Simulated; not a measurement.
One crystal and one scan (frozen-phonon scan) at two levels, PBE (plane waves to 420 eV, PAW, scalar-relativistic) and LDA (plane waves to 420 eV, PAW, scalar-relativistic), each from its own relaxed cell and on its own mesh. The cell shown is that of PBE.

Relaxed CaTiO3 (cubic perovskite):

```yaml
crystal:
  lattice:
    - [7.76428, 0.00000, 0.00000]
    - [3.88214, 3.88214, 0.00000]
    - [0.00000, 0.00000, 3.88214]
  atoms:
    - { symbol: Ca, position: [0.00000, 0.00000, 0.00000] }
    - { symbol: Ca, position: [0.50000, 0.00000, 0.00000] }
    - { symbol: Ti, position: [0.00000, 0.50000, 0.50000] }
    - { symbol: Ti, position: [0.50000, 0.50000, 0.50000] }
    - { symbol: O, position: [0.75000, 0.50000, 0.50000] }
    - { symbol: O, position: [0.25000, 0.50000, 0.50000] }
    - { symbol: O, position: [0.00000, 0.50000, 0.00000] }
    - { symbol: O, position: [0.50000, 0.50000, 0.00000] }
    - { symbol: O, position: [0.25000, 0.00000, 0.50000] }
    - { symbol: O, position: [0.75000, 0.00000, 0.50000] }
```

A phonon eigenvector at M = (0.5, 0.5, 0.0) is frozen into this cell: atom i moves by Q times the vector below, so Q is the largest atomic displacement, in Å. The cell is held. (q is in reciprocal vectors of the primitive cell; the cell shown is doubled to hold the pattern.)

```tsv
atom	x	y	z
O5	0.000	1.000	0.000
O6	0.000	-1.000	0.000
O9	-1.000	0.000	0.000
O10	1.000	0.000	0.000
```

Atoms not listed stay in place.

CaTiO3 is run without spin polarisation. CaTiO3 was relaxed with its symmetry unable to fall. This is a high-temperature form of CaTiO3. Percentages come from the unrounded values.

Results of PBE:

Lattice constant a (Å): 3.882
Depth of the well (fit) (meV/cell): 347
Harmonic wavenumber from the curvature (finite differences) (cm⁻¹ (negative: imaginary)): -189
Shape of the curve: a double well: the undisplaced structure is a maximum between two minima

Problem. Estimate the LDA values.

Solution. 
| quantity | LDA | PBE − LDA |
|---|---|---|
| Lattice constant a (Å) | 3.804 | +0.078 (+2.1 %) |
| Depth of the well (fit) (meV/cell) | 442 | -95 (-22 %) |
| Harmonic wavenumber from the curvature (finite differences) (cm⁻¹ (negative: imaginary)) | -208 | +19 (+9 %) |

PBE gives the higher value for: lattice constant a; harmonic wavenumber from the curvature. PBE gives the lower value for: depth of the well. Both give the same shape of the curve: a double well: the undisplaced structure is a maximum between two minima.

(For displaced atoms, the force is minus the slope of the energy, and its curvature is a force constant, which sets phonon frequencies.)
